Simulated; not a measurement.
Input:

Li2O2:
```xyz
8
Lattice="3.1121 0.0000 0.0000 -1.5561 2.6952 0.0000 0.0000 0.0000 7.5944" Properties=species:S:1:pos:R:3 pbc="T T T"
Li     0.0000     0.0000     0.0000
Li     0.0000     0.0000     3.7972
Li     0.0000     1.7968     1.8986
Li     1.5561     0.8984     5.6958
O      0.0000     1.7968     4.9317
O      1.5561     0.8984     2.6627
O      1.5561     0.8984     1.1345
O      0.0000     1.7968     6.4599
```

This is the r²SCAN-relaxed structure.

**Question.** All from r²SCAN in a plane-wave PAW code, unless another level is named. Estimate the HSE06 gap on the r²SCAN cell.

**Answer.** 4.44 eV.

**Question.** Next, the band gap?

**Answer.** 2.83 eV (smallest direct gap 2.84 eV).

**Question.** Next, the hole effective mass?

**Answer.** 1.8, 3.1, 12 mₑ (principal values).

**Question.** What about the weight of the conduction-edge state by species (Voronoi cells)?

**Answer.** O 83 %, Li 17 %.

Space group P6_3/mmc. The workflow started from a Materials Project entry (that database holds measured and hypothetical structures alike); the Crystallography Open Database files this formula in space group No. 194, but the cells were not matched. Whether it is the stable phase at ambient conditions was not checked. The cell was relaxed with r²SCAN under the symmetry of its start; its stability against distortions is not shown here.

Potentials: the later of the program's two PAW sets.
